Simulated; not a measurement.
KNbO$_{3}$:
```
KNbO3
1.0
    4.02647     0.00000     0.00000
    0.00000     4.02647     0.00000
    0.00000     0.00000     4.02647
K Nb O
1 1 3
Direct
  0.50000   0.50000   0.50000
  0.00000   0.00000   0.00000
  0.00000   0.50000   0.00000
  0.50000   0.00000   0.00000
  0.00000   0.00000   0.50000
```

Relaxed with PBE. Special points in fractions of this cell's reciprocal vectors: Γ (0.000, 0.000, 0.000); X (0.000, 0.500, 0.000); M (0.500, 0.500, 0.000); R (0.500, 0.500, 0.500).

Q: List the band energies nearest the valence-band maximum at these points for plane-wave PAW PBE with spin–orbit coupling.

A: In eV from the valence-band maximum; about four levels below and three above (degenerate sets whole), none deeper than 8.9 eV; points with the same levels are listed once.

| k | below | above |
|---|---|---|
| Γ | -0.63 -0.63 -0.63 -0.63 | 1.49 1.49 1.49 1.49 |
| X | -0.88 -0.88 -0.82 -0.82 | 1.63 1.63 4.03 4.03 |
| M | -1.39 -1.39 -0.04 -0.04 | 4.05 4.05 4.12 4.12 |
| R | 0.00 0.00 0.00 0.00 | 5.17 5.17 5.17 5.17 |

Space group Pm-3m (cubic perovskite). This is a known high-temperature phase of the composition, computed here at zero pressure and temperature. Symmetry was held in the PBE relaxation. At this level the phase is dynamically unstable (imaginary phonons). The run is not spin-polarised.

Potentials: the later of the program's two PAW sets.
